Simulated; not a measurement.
According to plane-wave PAW LDA, P2Ru in the orthorhombic phase (Pnnm; P on 4g, Ru on 2a) relaxes to a = 5.077 Å, b = 5.839 Å, c = 2.850 Å. Against the elements it lies at -70 kJ/mol of atoms, with no fitted shifts.

The Kohn–Sham gap is 0.45 eV (indirect). The electron mass is 0.38, 0.77, 1.8 mₑ (principal values).

An equation-of-state fit gives a bulk modulus of 212 GPa. The elastic constants imply a Debye temperature near 665 K. Born charges are P +3.08, Ru -6.16 e. The phonon dispersion is stable (no imaginary branch). Without the LO–TO term the highest mode at Γ lies at 516 cm^-1.

The first step of the workflow began from a Materials Project structure, measured or hypothetical; the Crystallography Open Database files this formula in space group No. 58, but the cells were not matched. Whether it is the stable phase at ambient conditions was not checked. The cell was relaxed with LDA under the symmetry of its start. No spin polarisation was allowed. The references are the lowest solids computed at this level, not always the standard phases. Scalar-relativistic: spin–orbit coupling is off unless named, which matters more the heavier the elements.

Potentials: the later of the program's two PAW sets.
